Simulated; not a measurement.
Input, command and steps of a relaxation.

```yaml
crystal:
  lattice:
    - [4.0681729858, 0.0, 0.0]
    - [0.0, 5.0603872294, 0.0]
    - [0.0, 0.0, 4.2809930094]
  atoms:
    - { symbol: Ca, position: [0.0, 0.0, 0.67] }
    - { symbol: Ca, position: [0.5, 0.5, 0.33] }
    - { symbol: H, position: [0.0, 0.25, 0.167] }
    - { symbol: H, position: [0.0, 0.75, 0.167] }
    - { symbol: H, position: [0.5, 0.75, 0.833] }
    - { symbol: H, position: [0.5, 0.25, 0.833] }
    - { symbol: H, position: [0.5, 0.0, 0.33] }
    - { symbol: H, position: [0.0, 0.5, 0.67] }
basis:
  ecutwfc: 420
kpoints:
  mp_grid: { grid: [4, 4, 4] }
hamiltonian:
  xc: pbe
scf:
  occupations: { method: gaussian, width: 0.1 }
  lower_state_search: "off"
output:
  forces: true
  stress: true
  eigenvalues: true
relax:
  adjacent_minimum: "off"
  f_tol: 0.04
  max_steps: 70
  cell: { stress_tol: 0.4 }
```

```bash
dft run input.yaml --threads 1 --pin off --max-ram 2560MiB --backend cpu --events-out ev --progress --plain --runs-dir out
```

All numbers below come from an electronic-structure code, DFT PBE, scalar-relativistic, plane waves, PAW.

Of 6 frames 6 are shown, positions in Å and forces in eV/Å; the SCF threshold varies from step to step. Steps run on the plane waves of an earlier cell, with a Pulay correction in the pressure. The basis is chosen afresh for the last frame, the zero of the energies, and at times for earlier ones too; energy and pressure step there, also at an unchanged geometry.

```xyz
8
Lattice="4.0682 0.0000 0.0000 0.0000 5.0604 0.0000 0.0000 0.0000 4.2810" Properties=species:S:1:pos:R:3:forces:R:3 pbc="T T T" step=1 free_energy_over_end_meV_per_atom=140.87 pressure_GPa=-6.26
Ca    0.0000    0.0000    2.8683    0.0000    0.0000    0.6962
Ca    2.0341    2.5302    1.4127    0.0000    0.0000   -0.6962
H     0.0000    1.2651    0.7149    0.0000   -0.0180    0.3280
H     0.0000    3.7953    0.7149    0.0000    0.0180    0.3280
H     2.0341    3.7953    3.5661    0.0000   -0.0180   -0.3280
H     2.0341    1.2651    3.5661    0.0000    0.0180   -0.3280
H     2.0341    0.0000    1.4127    0.0000    0.0000    0.2277
H     0.0000    2.5302    2.8683    0.0000    0.0000   -0.2277
8
Lattice="3.9366 0.0000 0.0000 0.0000 5.0321 0.0000 0.0000 0.0000 4.0747" Properties=species:S:1:pos:R:3:forces:R:3 pbc="T T T" step=2 free_energy_over_end_meV_per_atom=66.89 pressure_GPa=-3.61
Ca    0.0000    0.0000    2.8668    0.0000    0.0000    0.2815
Ca    1.9683    2.5160    1.2080    0.0000    0.0000   -0.2815
H     0.0000    1.2529    0.7485    0.0000   -0.0111    0.3998
H     0.0000    3.7792    0.7485    0.0000    0.0111    0.3998
H     1.9683    3.7689    3.3262    0.0000   -0.0111   -0.3998
H     1.9683    1.2631    3.3262    0.0000    0.0111   -0.3998
H     1.9683    0.0000    1.3839    0.0000    0.0000    0.0569
H     0.0000    2.5160    2.6908    0.0000    0.0000   -0.0569
8
Lattice="3.8228 0.0000 0.0000 0.0000 5.0987 0.0000 0.0000 0.0000 3.8639" Properties=species:S:1:pos:R:3:forces:R:3 pbc="T T T" step=3 free_energy_over_end_meV_per_atom=20.62 pressure_GPa=-0.75
Ca    0.0000    0.0000    2.7899    0.0000    0.0000    0.1467
Ca    1.9114    2.5494    1.0741    0.0000    0.0000   -0.1467
H     0.0000    1.2644    0.8135    0.0000    0.0108    0.2972
H     0.0000    3.8344    0.8135    0.0000   -0.0108    0.2972
H     1.9114    3.8137    3.0504    0.0000    0.0108   -0.2972
H     1.9114    1.2850    3.0504    0.0000   -0.0108   -0.2972
H     1.9114    0.0000    1.2951    0.0000    0.0000   -0.0459
H     0.0000    2.5494    2.5688    0.0000    0.0000    0.0459
8
Lattice="3.7625 0.0000 0.0000 0.0000 5.2206 0.0000 0.0000 0.0000 3.7843" Properties=species:S:1:pos:R:3:forces:R:3 pbc="T T T" step=4 free_energy_over_end_meV_per_atom=0.50 pressure_GPa=-0.75
Ca    0.0000    0.0000    2.8284    0.0000    0.0000   -0.0394
Ca    1.8813    2.6103    0.9560    0.0000    0.0000    0.0394
H     0.0000    1.3050    0.9267    0.0000   -0.0179    0.0799
H     0.0000    3.9155    0.9267    0.0000    0.0179    0.0799
H     1.8813    3.9153    2.8576    0.0000   -0.0179   -0.0799
H     1.8813    1.3052    2.8576    0.0000    0.0179   -0.0799
H     1.8813    0.0000    1.0916    0.0000    0.0000    0.0013
H     0.0000    2.6103    2.6927    0.0000    0.0000   -0.0013
8
Lattice="3.7423 0.0000 0.0000 0.0000 5.2392 0.0000 0.0000 0.0000 3.7425" Properties=species:S:1:pos:R:3:forces:R:3 pbc="T T T" step=5 free_energy_over_end_meV_per_atom=-0.75 pressure_GPa=-0.06
Ca    0.0000    0.0000    2.8112    0.0000    0.0000   -0.0121
Ca    1.8712    2.6196    0.9313    0.0000    0.0000    0.0121
H     0.0000    1.3119    0.9558    0.0000   -0.0053   -0.0160
H     0.0000    3.9273    0.9558    0.0000    0.0053   -0.0160
H     1.8712    3.9315    2.7868    0.0000   -0.0053    0.0160
H     1.8712    1.3077    2.7868    0.0000    0.0053    0.0160
H     1.8712    0.0000    1.0974    0.0000    0.0000    0.0002
H     0.0000    2.6196    2.6451    0.0000    0.0000   -0.0002
8
Lattice="3.7423 0.0000 0.0000 0.0000 5.2392 0.0000 0.0000 0.0000 3.7425" Properties=species:S:1:pos:R:3:forces:R:3 pbc="T T T" step=6 free_energy_over_end_meV_per_atom=0.00 pressure_GPa=-0.13
Ca    0.0000    0.0000    2.8112    0.0000    0.0000   -0.0122
Ca    1.8712    2.6196    0.9313    0.0000    0.0000    0.0122
H     0.0000    1.3119    0.9558    0.0000   -0.0053   -0.0162
H     0.0000    3.9273    0.9558    0.0000    0.0053   -0.0162
H     1.8712    3.9315    2.7868    0.0000   -0.0053    0.0162
H     1.8712    1.3077    2.7868    0.0000    0.0053    0.0162
H     1.8712    0.0000    1.0974    0.0000    0.0000   -0.0005
H     0.0000    2.6196    2.6451    0.0000    0.0000    0.0005
```

The start puts this composition into another compound's structure type, which needn't suit it. At the end the space group is Pmmn (tolerance 0.05 Å).

The run took 24 s on 1 thread of AMD EPYC 7R43 64-Core Processor (Zen 3), with other jobs on the host, peak memory 0.4 GiB.

The k mesh is coarse.